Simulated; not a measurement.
The relaxed structure here is a generated cell of P: the first start was made by placing the elements on the sites of a structure type, and the end was not matched to a known phase here, so it may be hypothetical. Known forms of P include space group No. 64.

A relaxed structure of P. The numbers are results of PBEsol (plane waves to 420 eV, PAW, scalar-relativistic), not measurements.

```xyz
2
Lattice="-2.4296 2.4296 1.2301 2.4296 -2.4296 1.2301 2.4296 2.4296 -1.2301" Properties=species:S:1:pos:R:3 pbc="T T T"
P      0.0000     2.4296     0.6150
P      0.0000     0.0000     0.0000
```

Problem. Determine the symmetry and give the standard cell with its independent sites.

Solution. Space group I4₁/amd, origin choice 1 (No. 141); a = 4.859 Å, b = 4.859 Å, c = 2.460 Å, α = 90.00°, β = 90.00°, γ = 90.00°

| atom | site | symmetry | x | y | z |
|---|---|---|---|---|---|
| P | 4a | -4m2 | 0.0000 | 0.0000 | 0.0000 |

This is the AFLOW prototype A_tI4_141_a (A5, as in Sn).

Problem. Give the shortest distances between elements (the closest pairs, up to four, under 3.6 Å).

Solution. P–P 2.46 Å.

The volume per atom is 14.52 Å³. The density is 3.54 g/cm³ and the band gap is zero (metallic). The density of states at the Fermi level is about 0.40 states/eV/atom (0.05 eV Fermi–Dirac broadening, 21×21×21 k-mesh).

No spin polarisation in the result.

The run could not lose the symmetry of its start: the end is stationary, and may be a saddle point rather than a minimum.

All atoms sit on sites fixed by symmetry, so only the cell could relax.
